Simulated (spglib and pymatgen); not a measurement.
An unreduced description of a crystal follows.

```xyz
12
Lattice="-8.9684 -0.0696 5.5778 -2.2640 -0.4201 -3.6454 -0.5835 -2.0806 5.7021" Properties=species:S:1:pos:R:3 pbc="T T T"
Au    -7.0064    -1.8890     5.3051
Au    -2.2304    -0.8139    -0.3349
Be   -10.3717    -1.9151     7.3982
Be    -4.7643    -1.8716     3.9106
Be    -6.5581    -0.1286     3.5463
Be    -8.9451    -0.6622     6.3678
Be    -4.7527    -1.6677     6.4299
Be    -7.6878    -0.3383     1.7272
Be    -5.5958    -0.8400     1.7582
Be    -8.9567    -0.8661     3.8485
Be    -2.3657    -1.1341     3.6084
Be    -3.4954    -1.3438     1.7893
```

Question: Find the space group, the conventional cell and the occupied Wyckoff positions.

Answer: Cubic, point group -43m, Pearson symbol cF24; the primitive cell holds 6 atoms. Sites, in one of the equivalent choices of origin:

Space group F-43m (No. 216); a = 6.098 Å, b = 6.098 Å, c = 6.098 Å, α = 90.00°, β = 90.00°, γ = 90.00°

| atom | site | symmetry | x | y | z |
|---|---|---|---|---|---|
| Be | 16e | .3m | 0.6248 | 0.6248 | 0.6248 |
| Be | 4c | -43m | 0.2500 | 0.2500 | 0.2500 |
| Au | 4a | -43m | 0.0000 | 0.0000 | 0.0000 |

The structure is the DFT-relaxed one (GGA, GGA+U or r2SCAN) of Materials Project entry mp-1220. Analysis: spglib and pymatgen, 0.01 Å.
